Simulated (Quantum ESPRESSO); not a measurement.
```
WMoSe4
1.0
    3.28272     0.00000     0.00000
   -1.64136     2.84292     0.00000
    0.00000     0.00000    29.20000
Se Mo W
4 1 1
Direct
  0.33333   0.66667   0.83325
  0.33333   0.66667   0.94793
  0.66667   0.33333   0.05131
  0.66667   0.33333   0.16675
  0.66667   0.33333   0.89060
  0.33333   0.66667   0.10903
```

The two layers were stacked on one mean lattice constant, in the stacking of the first one's bulk, and relaxed with PBE+D3(BJ) in a cell 29.2 Å high, with the Coulomb interaction truncated along z.

Problem. What does norm-conserving PBE (stringent potentials; Quantum ESPRESSO, 104 Ry, no spin-orbit coupling) give for the electronic structure near the Fermi level?

Solution. The PBE gap is indirect, 1.17 eV, from Γ to 50 % of the way from K to Γ; the smallest direct gap is 1.37 eV. Spin-orbit coupling is left out, which matters for elements this heavy: edges can move by tenths of an eV.
